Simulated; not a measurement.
ZnCu2GeS4:
```
CELL_PARAMETERS angstrom
     -2.67778     2.67778     5.27963
      2.67778    -2.67778     5.27963
      2.67778     2.67778    -5.27963
ATOMIC_POSITIONS crystal
  Cu 0.00000 0.00000 0.00000
  Cu 0.75000 0.25000 0.50000
  Zn 0.25000 0.75000 0.50000
  Ge 0.50000 0.50000 0.00000
  S  0.62245 0.61761 0.48403
  S  0.13358 0.13842 0.51597
  S  0.38239 0.86642 0.00485
  S  0.86158 0.37755 0.99515
```

Relaxed with HSE06. Special points in fractions of this cell's reciprocal vectors: Γ (0.000, 0.000, 0.000); X (0.000, 0.000, 0.500); P (0.250, 0.250, 0.250); N (0.000, 0.500, 0.000); M (0.500, 0.500, -0.500); S (0.314, 0.686, -0.314); S0 (-0.314, 0.314, 0.314); R (-0.129, 0.129, 0.500); G (0.500, 0.500, -0.129).

List the band energies nearest the valence-band maximum at these points for plane-wave PAW HSE06.

In eV from the valence-band maximum; about four levels below and three above (degenerate sets whole), none deeper than 8.9 eV; points with the same levels are listed once.

```tsv
k	below	above
Γ	-1.75 -0.09 -0.09 0.00	2.00 3.17 4.26
X	-0.97 -0.69 -0.48 -0.48	2.24 3.79 4.42
P	-0.90 -0.86 -0.71 -0.50	2.48 4.29 4.37
N	-1.38 -1.21 -1.16 -0.50	3.34 4.50 4.56
M	-1.30 -1.30 -1.14 -1.00 -1.00	2.90 3.38 3.38
S	-1.50 -1.33 -0.84 -0.45	3.13 3.91 4.46
R	-0.99 -0.82 -0.68 -0.60	2.50 3.97 4.87
```

Space group I-4. The HSE06 relaxation kept the symmetry of its start. The run is not spin-polarised. The hybrid was solved on a coarse mesh, the path and, where they were found, the r²SCAN edge points; its band edges are the extreme levels among these. Scalar-relativistic: spin–orbit coupling is off unless named, which matters more the heavier the elements.

Potentials: the later of the program's two PAW sets.
